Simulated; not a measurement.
Input file for the program:

Input:
```yaml
crystal:
  lattice:
    - [3.8760890124, 0.0, 0.0]
    - [-1.9380445062, 3.3567915521, 0.0]
    - [0.0, 0.0, 10.7715873183]
  atoms:
    - { symbol: Y, position: [0.3333333333, 0.6666666667, 0.1216496187] }
    - { symbol: Y, position: [0.6666666667, 0.3333333333, 0.8783503813] }
    - { symbol: C, position: [0.0, 0.0, 0.0] }
    - { symbol: I, position: [0.3333333333, 0.6666666667, 0.6780995126] }
    - { symbol: I, position: [0.6666666667, 0.3333333333, 0.3219004874] }
kpoints:
  mp_grid: { grid: [8, 8, 3] }
  band_path:
    path:
      - [[0.0, 0.0, 0.0], [0.5, 0.0, 0.0], [0.3333333333, 0.3333333333, 0.0], [0.0, 0.0, 0.0], [0.0, 0.0, 0.5], [0.5, 0.0, 0.5], [0.3333333333, 0.3333333333, 0.5], [0.0, 0.0, 0.5]]  # Γ-M-K-Γ-A-L-H-A
      - [[0.5, 0.0, 0.5], [0.5, 0.0, 0.0]]  # L-M
      - [[0.3333333333, 0.3333333333, 0.5], [0.3333333333, 0.3333333333, 0.0]]  # H-K
      - [VBM, CBM]
    npoints: 12
hamiltonian:
  xc: r2scan
  pseudopotentials: { kind: paw }
scf:
  n_extra_bands: 10
  convergence: { dr2_threshold: 0.0000000001 }
  occupations: { method: fixed }
checkpoint: { write: static.run }
output:
  forces: true
  stress: true
  eigenvalues: true
  cutoff_correction: 700 eV
  dos:
    e_range: [-15.0, 12.0]
    de: 0.05
    nscf_kmesh: { grid: [12, 12, 4] }
    projected: { site_lists: { cell: [C, I, Y] } }
```

Output (shortened):

```
Pseudopotential: Y, paw, valence charge 11
Pseudopotential: C, paw, valence charge 4
Pseudopotential: I, paw, valence charge 17
Functional definition: r2SCAN
Crystal: 5 atoms, lattice volume = 140.152 Å³
Basis set: ecut = 500 eV, 3537 PW (Γ), exchange–correlation on 120×120×320 points (64 copies of the dense FFT grid, shifted against one another)
Bands: 40, of which v1, the nominal top of the filled ones, is band 30 counted from 1 (29 counted from 0)
Symmetry: 12 space group operations
Space group: P-3m1 (ITA 164), of the structure as read, at distance tolerance 5.2e-5 Å
k-points: 25 of 192
SCF iter   1: F=—  HF=-23033.080384 eV  |F-HF|=—  |Δ(HF+E_count)|=         —  Δρ=5.53e-3  dr2=1.01e-1  dr2_τ=8.07e-2  ethr=1.77e-3  ⟨swp⟩=5.3  Hψ=3734  notcnv=0  defer=197
preconditioner: auto → Resta (q_TF=auto, 2.369 Å⁻¹)
SCF iter   2: F=—  HF=-23033.149876 eV  |F-HF|=—  |Δ(HF+E_count)|=   6.95e-2  Δρ=2.99e-3  dr2=1.51e-2  dr2_τ=1.14e-3  ethr=1.68e-4  ⟨swp⟩=2.7  Hψ=1536  notcnv=0  defer=199
SCF iter   3: F=—  HF=-23033.150245 eV  |F-HF|=—  |Δ(HF+E_count)|=   3.69e-4  Δρ=1.00e-3  dr2=1.30e-3  dr2_τ=1.25e-4  ethr=2.52e-5  ⟨swp⟩=4.0  Hψ=1741  notcnv=0  defer=200
SCF iter   4: F=—  HF=-23033.150605 eV  |F-HF|=—  |Δ(HF+E_count)|=   3.60e-4  Δρ=3.50e-4  dr2=1.85e-4  dr2_τ=1.85e-5  ethr=2.17e-6  ⟨swp⟩=2.0  Hψ=1247  notcnv=0  defer=200
SCF iter   5: F=—  HF=-23033.150647 eV  |F-HF|=—  |Δ(HF+E_count)|=   4.22e-5  Δρ=1.03e-4  dr2=2.33e-5  dr2_τ=1.68e-6  ethr=3.08e-7  ⟨swp⟩=2.0  Hψ=1177  notcnv=0  defer=200
SCF iter   6: F=—  HF=-23033.150659 eV  |F-HF|=—  |Δ(HF+E_count)|=   1.13e-5  Δρ=2.98e-5  dr2=1.24e-6  dr2_τ=3.15e-8  ethr=3.89e-8  ⟨swp⟩=2.0  Hψ=1252  notcnv=0  defer=200
SCF iter   7: F=—  HF=-23033.150448 eV  |F-HF|=—  |Δ(HF+E_count)|=   2.11e-4  Δρ=6.89e-6  dr2=9.97e-8  dr2_τ=3.13e-9  ethr=2.07e-9  ⟨swp⟩=2.1  Hψ=1701  notcnv=0  defer=200
SCF iter   8: F=—  HF=-23033.150448 eV  |F-HF|=—  |Δ(HF+E_count)|=   7.33e-8  Δρ=2.06e-6  dr2=1.06e-8  dr2_τ=3.75e-10  ethr=1.66e-10  ⟨swp⟩=2.1  Hψ=1401  notcnv=0  defer=200
SCF iter  10: F=-23033.150448 eV  HF=-23033.150448 eV  |F-HF|=1.82e-11  |Δ(HF+E_count)|=  1.20e-10  Δρ=1.50e-7  dr2=3.05e-11  dr2_τ=1.35e-12  ethr=1.00e-12  ⟨swp⟩=13.9  Hψ=5483  notcnv=0
SCF 1 converged in 10 iterations: F = -23033.150448 eV  dr2 = 3.05e-11
NSCF: frozen V_eff on 34 k-points
NSCF: frozen V_eff on 34 k-points
NSCF: frozen V_eff on 34 k-points
NSCF: frozen V_eff on 34 k-points
NSCF: frozen V_eff on 34 k-points
NSCF: frozen V_eff on 17 k-points
NSCF: frozen V_eff on 11 k-points
NSCF: frozen V_eff on 11 k-points
NSCF: frozen V_eff on 11 k-points
NSCF: frozen V_eff on 11 k-points
NSCF: frozen V_eff on 7 k-points
NSCF: frozen V_eff on 124 k-points
NSCF: frozen V_eff on 69 k-points
SCF converged after 10 iterations
Free energy (F): -23033.150448 eV
Harris-Foulkes:  -23033.150448 eV  (|F-HF|=1.82e-11)
Internal energy: -23033.150448 eV  (E = F + TS)
E sigma→0 (E₀):  -23033.150448 eV
Estimated correction to a cutoff of 700 eV: -0.008315 eV
Fermi energy:    8.008608 eV
--- Per-component energies (eV) ---
  E_band       = -979.884721
  E_kinetic    = 1072.722421
  E_local      = -5255.899473  (includes V_loc(G=0)·N_el)
  E_nonlocal   = -56.422228
  E_hartree    = 2483.403739
  E_xc         = -627.098813
  E_vxc        = -790.246530  (∫ρ·V_xc dr)
  E_paw        = -15460.910786  (= ΣΔE_a)
  E_vpaw       = -960.279463  (= ΣTr[D̂ρ^β])
  E_aug_tail   = -0.000055  (compensation charges beyond the density's cutoff)
  E_vtau       = 43.433313  (kinetic-family band-sum trace: ∫τ·v_τ [+ j·A + Jᵃ·Aᵃ] dr)
  E_ewald      = -5188.758679
  E_core_change = -0.186575  (= ΣΔE_core)
  E_smearing   =  0.000000  (= −TS)
  E_closure    =  0.000000  (closes the sum)
  Σ components = -23033.150448   (vs F -23033.150448, Δ=0.00e0)
  [band-id]    e_kinetic+e_local+e_nonlocal+2·e_hartree+e_vxc+e_vpaw+e_augmentation_tail+e_vtau = -979.884536   (vs E_band -979.884721, Δ=1.85e-4)
--- Forces (eV/Å), atoms counted from 1 ---
  atom   1  Y      0.00000000     0.00000000     0.00165572
  atom   2  Y      0.00000000     0.00000000    -0.00165572
  atom   3  C      0.00000000     0.00000000     0.00000000
  atom   4  I      0.00000000     0.00000000    -0.00049378
  atom   5  I      0.00000000     0.00000000     0.00049378
  max |Σ_I F_I| component: 1.73e-18 eV/Å
--- Stress (GPa, compression-positive) ---
        0.002172       0.000000       0.000000
        0.000000       0.002172       0.000000
        0.000000       0.000000       0.005737
  P = ⅓ Tr σ = 0.0034 GPa (0.034 kbar)
--- Band table (eV; the first three rows and the last of 25) ---
  k-point 0: bands = ["-37.5596", "-37.5594", "-37.5546", "-37.5546", "-37.5546", "-37.5546", "-37.5259", "-37.5259", "-37.5259", "-37.5259", "-35.2115", "-35.1566", "-14.8116", "-14.4469", "-14.4469", "-14.4372", "-14.3776", "-14.3776", "-5.3655", "-5.2015", …
  k-point 1: bands = ["-37.5596", "-37.5594", "-37.5547", "-37.5547", "-37.5546", "-37.5546", "-37.5259", "-37.5259", "-37.5259", "-37.5259", "-35.2115", "-35.1566", "-14.8115", "-14.4469", "-14.4469", "-14.4372", "-14.3776", "-14.3776", "-5.3412", "-5.2280", …
  k-point 2: bands = ["-37.5593", "-37.5592", "-37.5548", "-37.5548", "-37.5547", "-37.5546", "-37.5259", "-37.5259", "-37.5255", "-37.5255", "-35.2069", "-35.1557", "-14.7969", "-14.5184", "-14.4621", "-14.4157", "-14.4011", "-14.3789", "-5.2641", "-5.1145", …
  k-point 24: bands = ["-37.5580", "-37.5579", "-37.5557", "-37.5557", "-37.5552", "-37.5551", "-37.5248", "-37.5248", "-37.5239", "-37.5239", "-35.1673", "-35.1597", "-14.7321", "-14.7067", "-14.6501", "-14.4906", "-14.4438", "-14.4287", "-4.4936", …
```

Cost: about 80 core-seconds (a rough figure) on shared cores.

The workflow started from a Materials Project entry (that database holds measured and hypothetical structures alike); the Crystallography Open Database copy checked does not list it. Whether it is the stable phase at ambient conditions was not checked. Symmetry was held in the r²SCAN relaxation; its stability against distortions is not shown here. No spin polarisation was allowed. A crystal of weakly bound layers computed without a dispersion correction: the cell and the soft elastic constants depend strongly on that. Spin–orbit coupling is left out wherever it is not named.

Potentials: the later of the program's two PAW sets.

The program is a plane-wave DFT code.
